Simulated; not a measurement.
Input and command of a calculation (plane waves; scalar-relativistic PAW potentials unless the input names others):

```yaml
crystal:
  lattice:
    - [3.9848580382, 3.9848580382, -3.9848580382]
    - [-3.9848580382, -3.9848580382, -3.9848580382]
    - [-3.9848580382, 3.9848580382, 3.9848580382]
  atoms:
    - { symbol: Na, position: [0.0, 0.5, 0.0] }
    - { symbol: Na, position: [0.5, 0.5, 0.0] }
    - { symbol: Na, position: [0.0, 0.5, 0.5] }
    - { symbol: Na, position: [0.5, 0.5, 0.5] }
    - { symbol: Na, position: [0.0, 0.0, 0.0] }
    - { symbol: Na, position: [0.5, 0.0, 0.0] }
    - { symbol: Ag, position: [0.0, 0.0, 0.5] }
    - { symbol: Na, position: [0.5, 0.0, 0.5] }
basis:
  ecutwfc: 420
kpoints:
  mp_grid: { grid: [8, 8, 8] }
hamiltonian:
  xc: pbe
scf:
  occupations: { method: gaussian, width: 0.1 }
  mixing: { algorithm: broyden, beta: 1.0, ndim: 1, preconditioner: none }
  max_iter: 100
output:
  forces: true
  eigenvalues: true
  stress: true
```

```bash
dft run input.yaml --threads 1 --pin off --max-ram 2560MiB --backend cpu --events-out ev --progress --plain --runs-dir out
```

Abridged log:
```
Basis set: ecut = 420 eV, 4921 PW (Γ), exchange–correlation on 96×96×96 points (8 copies of the dense FFT grid, shifted against one another)
Bands: 50, of which v1, the nominal top of the filled ones, is band 41 counted from 1 (40 counted from 0)
Symmetry: 48 space group operations
k-points: 29 of 512
SCF iter   1: F=—  HF=-17995.221451 eV  |F-HF|=—  |Δ(HF+E_count)|=         —  Δρ=1.39e-3  dr2=1.52e-2  ethr=1.77e-3  ⟨swp⟩=9.6  Hψ=5518  notcnv=0
SCF iter   2: F=—  HF=-17995.244021 eV  |F-HF|=—  |Δ(HF+E_count)|=   2.26e-2  Δρ=4.70e-3  dr2=1.02e-1  ethr=1.86e-5  ⟨swp⟩=2.3  Hψ=3063  notcnv=0  defer=60  κ⁻¹=1.0e0(r=1)
SCF iter   3: F=—  HF=-17995.218989 eV  |F-HF|=—  |Δ(HF+E_count)|=   2.50e-2  Δρ=6.21e-4  dr2=9.10e-4  ethr=1.86e-5  ⟨swp⟩=2.1  Hψ=2593  notcnv=0  defer=60  κ⁻¹=1.0e0(r=1)
SCF iter   4: F=—  HF=-17995.219000 eV  |F-HF|=—  |Δ(HF+E_count)|=   1.14e-5  Δρ=4.92e-4  dr2=7.98e-4  ethr=1.11e-6  ⟨swp⟩=2.0  Hψ=2873  notcnv=0  κ⁻¹=1.0e0(r=1)
SCF iter   5: F=—  HF=-17995.218786 eV  |F-HF|=—  |Δ(HF+E_count)|=   2.15e-4  Δρ=2.34e-4  dr2=2.52e-4  ethr=9.73e-7  ⟨swp⟩=2.0  Hψ=1641  notcnv=0  κ⁻¹=1.0e0(r=1)
SCF iter   6: F=—  HF=-17995.219080 eV  |F-HF|=—  |Δ(HF+E_count)|=   2.94e-4  Δρ=6.82e-4  dr2=1.41e-3  ethr=3.07e-7  ⟨swp⟩=2.2  Hψ=2583  notcnv=0  κ⁻¹=1.0e0(r=1)
SCF iter   7: F=—  HF=-17995.218717 eV  |F-HF|=—  |Δ(HF+E_count)|=   3.63e-4  Δρ=5.28e-5  dr2=1.40e-5  ethr=3.07e-7  ⟨swp⟩=2.0  Hψ=2566  notcnv=0  κ⁻¹=1.0e0(r=1)
SCF iter   8: F=—  HF=-17995.218619 eV  |F-HF|=—  |Δ(HF+E_count)|=   9.81e-5  Δρ=4.15e-5  dr2=2.03e-5  ethr=1.71e-8  ⟨swp⟩=2.1  Hψ=2583  notcnv=0  κ⁻¹=1.0e0(r=1)
SCF iter   9: F=—  HF=-17995.218614 eV  |F-HF|=—  |Δ(HF+E_count)|=   5.52e-6  Δρ=4.20e-5  dr2=5.34e-6  ethr=1.71e-8  ⟨swp⟩=2.0  Hψ=1646  notcnv=0  κ⁻¹=1.0e0(r=1)
SCF iter  10: F=—  HF=-17995.218615 eV  |F-HF|=—  |Δ(HF+E_count)|=   1.65e-6  Δρ=6.76e-5  dr2=1.10e-5  ethr=6.51e-9  ⟨swp⟩=2.0  Hψ=2566  notcnv=0  κ⁻¹=1.0e0(r=1)
SCF iter  11: F=—  HF=-17995.218612 eV  |F-HF|=—  |Δ(HF+E_count)|=   2.91e-6  Δρ=4.99e-6  dr2=3.43e-7  ethr=6.51e-9  ⟨swp⟩=2.0  Hψ=2518  notcnv=0  κ⁻¹=1.0e0(r=1)
SCF iter  12: F=—  HF=-17995.218613 eV  |F-HF|=—  |Δ(HF+E_count)|=   2.15e-7  Δρ=1.16e-5  dr2=1.16e-6  ethr=4.18e-10  ⟨swp⟩=2.4  Hψ=2241  notcnv=0  κ⁻¹=1.0e0(r=1)
SCF iter  13: F=-17995.218612 eV  HF=-17995.218612 eV  |F-HF|=6.89e-8  |Δ(HF+E_count)|=   3.03e-7  Δρ=5.63e-6  dr2=7.44e-8  ethr=1.22e-10  ⟨swp⟩=8.7  Hψ=7414  notcnv=0
SCF 1 converged in 13 iterations: F = -17995.218612 eV  dr2 = 7.44e-8
SCF converged after 13 iterations
Stability not checked: this state was not tested for a lower state beside it, because the mixer in use, unlike msr1, does not test its closes by its own steps (another_mixer; see scf.mixing.algorithm and scf.lower_state_search)
Free energy (F): -17995.218612 eV
Harris-Foulkes:  -17995.218612 eV  (|F-HF|=6.89e-8)
Internal energy: -17995.211323 eV  (E = F + TS)
E sigma→0 (E₀):  -17995.214967 eV
Entropy (-TS):   -0.007289 eV (-0.911 meV/atom)
Fermi energy:    3.090268 eV
--- Forces (eV/Å), atoms counted from 1 ---
  atom   1  Na     0.00000000     0.00000000     0.00000000
  atom   2  Na     0.00000000     0.00000000     0.00000000
  atom   3  Na     0.00000000     0.00000000     0.00000000
  atom   4  Na     0.00000000     0.00000000     0.00000000
  atom   5  Na     0.00000000     0.00000000     0.00000000
  atom   6  Na     0.00000000     0.00000000     0.00000000
  atom   7  Ag     0.00000000     0.00000000     0.00000000
  atom   8  Na     0.00000000     0.00000000     0.00000000
--- Stress (GPa, compression-positive) ---
        0.059859       0.000000       0.000000
        0.000000       0.059859       0.000000
        0.000000       0.000000       0.059859
  P = ⅓ Tr σ = 0.0599 GPa (0.599 kbar)
```

One setting here is unusual or wrong in general: mixing far too strong (scf.mixing: not typed → {"algorithm": "broyden", "beta": 1.0, "ndim": 1, "preconditioner": "none"}). For this cell it did little harm to the result: the run converged in 13 SCF iterations with an energy at zero smearing within 0.01 meV/atom of the reference's, pressure 0.06 GPa, largest force 0.000 eV/Å, no gap on the mesh. A reference run on usual settings, whose relaxation ended at this geometry, converged, and the end of its own relaxation has pressure 0.06 GPa, largest force 0.000 eV/Å, no gap on the mesh.

The run took 25 s on 1 thread of Arm Neoverse V1 (shared host), peak memory 0.56 GiB.